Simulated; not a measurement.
Mn₂Sn:
```xyz
6
Lattice="4.0201 0.0000 0.0000 0.0000 4.0201 0.0000 0.0000 0.0000 6.9076" Properties=species:S:1:pos:R:3 pbc="T T T"
Mn     0.0000     0.0000     0.0000
Mn     2.0101     2.0101     0.0000
Mn     2.0101     0.0000     2.1201
Mn     0.0000     2.0101     4.7876
Sn     2.0101     0.0000     4.9017
Sn     0.0000     2.0101     2.0059
```
The run is spin-polarised; directions of the spins, atom by atom: ↑ ↑ ↑ ↑ ↓ ↓.

Relaxed with r²SCAN. Special points in fractions of this cell's reciprocal vectors: Γ (0.000, 0.000, 0.000); X (0.000, 0.500, 0.000); M (0.500, 0.500, 0.000); Z (0.000, 0.000, 0.500); R (0.000, 0.500, 0.500); A (0.500, 0.500, 0.500).

Problem. List the band energies nearest the Fermi level at these points for r²SCAN (plane waves, PAW).

Solution. In eV from the Fermi level; about four levels below and three above (degenerate sets whole), none deeper than 8.9 eV; points with the same levels are listed once.

| k | below | above |
|---|---|---|
| Γ ↑ | -2.10 -1.52 -0.72 -0.72 | 1.49 2.72 2.72 |
| X ↑ | -1.62 -1.62 -1.16 -1.16 | 3.13 3.13 4.81 4.81 |
| M ↑ | -1.35 -1.35 -1.27 -1.27 | 1.09 1.09 3.14 3.14 |
| Z ↑ | -2.30 -2.10 -2.09 -1.52 | 0.19 0.50 0.50 |
| R ↑ | -2.44 -2.44 -2.25 -2.25 | 1.44 1.44 2.08 2.08 |
| A ↑ | -1.74 -1.74 -0.76 -0.76 | 3.94 3.94 4.33 4.33 |
| Γ ↓ | -0.55 -0.47 -0.40 -0.11 | 0.72 0.83 0.83 |
| X ↓ | -1.48 -1.48 -0.59 -0.59 | 0.27 0.27 1.12 1.12 |
| M ↓ | -1.84 -1.84 -0.83 -0.83 | 1.07 1.07 1.50 1.50 |
| Z ↓ | -0.49 -0.49 -0.09 -0.09 | 0.17 0.75 0.75 |
| R ↓ | -1.48 -1.48 -0.77 -0.77 | 0.29 0.29 1.26 1.26 |
| A ↓ | -2.90 -2.90 -0.97 -0.97 | 0.43 0.43 0.46 0.46 |

Space group P4/nmm. A made-up cell: these elements were put on the sites of a structure type; neither database checked (COD, Materials Project) lists it. COD files the formula under space group No. 194. Whether it is the stable phase at ambient conditions was not checked. The cell was relaxed with r²SCAN under the symmetry of its start; its stability against distortions is not shown here. Spin order of the final state: ferromagnetic, not a proven ground state. The program gave a warning on the electronic state, which may not be the lowest. Spin–orbit coupling is left out wherever it is not named.

Potentials: the earlier of the program's two PAW sets.
